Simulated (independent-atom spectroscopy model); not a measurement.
**Electron backscattering and penetration of K₃LuSi₂O₇**

Material: K₃LuSi₂O₇, density 3.778 g/cm³ (from a DFT-relaxed cell). Simulated by single-scattering Monte Carlo in a thick homogeneous target (6000 tracks per energy, so values carry statistical noise): Dirac partial-wave elastic cross sections of free atoms and continuous slowing down by the Joy-Luo formula, without straggling or secondary electrons. Tracks are followed down to 3 % of the beam energy or 100 eV, whichever is larger.

Input settings:

```yaml
task: "sem"
elements: ["K", "Lu", "Si", "O"]
counts: [3, 1, 2, 7]
density: 3.778   # g/cm^3
beam_energy: [5, 10, 50]   # keV
tilt: 60   # deg
```

Beam tilt 60° from the normal.

```csv
beam (keV),backscatter coefficient,mean exit energy / beam energy,depth holding 99 % of tracks (nm),median deposition depth (nm),radius holding 90 % of exits (nm)
5,0.46,0.74,220,55,150
10,0.48,0.74,680,170,460
50,0.51,0.79,9800,2700,6200
```

Run: 1.1 s of CPU time on 1 thread of Intel(R) Xeon(R) Processor @ 2.60GHz (shared host), peak memory 0.87 GiB.
